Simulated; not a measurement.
A starting guess for CaF2:

```
CELL_PARAMETERS angstrom
      5.29867     0.00000     0.00000
      0.00000     5.29867     0.00000
      0.00000     0.00000     3.41237
ATOMIC_POSITIONS crystal
  Ca 0.00000 0.00000 0.00000
  Ca 0.50000 0.50000 0.50000
  F  0.30496 0.30496 0.00000
  F  0.80496 0.19504 0.50000
  F  0.19504 0.80496 0.50000
  F  0.69504 0.69504 0.00000
```

**Question.** What pressure and largest force component does PBEsol (plane waves, PAW) find here?

**Answer.** -0.5 GPa and 0.02 eV/Å.

**Question.** Cell and atoms are relaxed under the start's symmetry. What changes?

**Answer.** The volume shrinks by 1.7 % and the energy changes by -10 meV/atom; space group P4_2/mnm. Structure at the end of this first relaxation, on a coarse k-mesh:
```
CELL_PARAMETERS angstrom
      5.15653     0.00000     0.00000
      0.00000     5.15653     0.00000
      0.00000     0.00000     3.54007
ATOMIC_POSITIONS crystal
  Ca 0.00000 0.00000 0.00000
  Ca 0.50000 0.50000 0.50000
  F  0.30748 0.30748 0.00000
  F  0.80748 0.19252 0.50000
  F  0.19252 0.80748 0.50000
  F  0.69252 0.69252 0.00000
```

The cell is a constructed one: a structure type filled with these elements; neither database checked (COD, Materials Project) lists it. It is not the phase usual at ambient conditions (space group No. 225). Symmetry was held in the PBEsol relaxation; whether a distortion lowers the energy is not shown.

Potentials: the later of the program's two PAW sets.
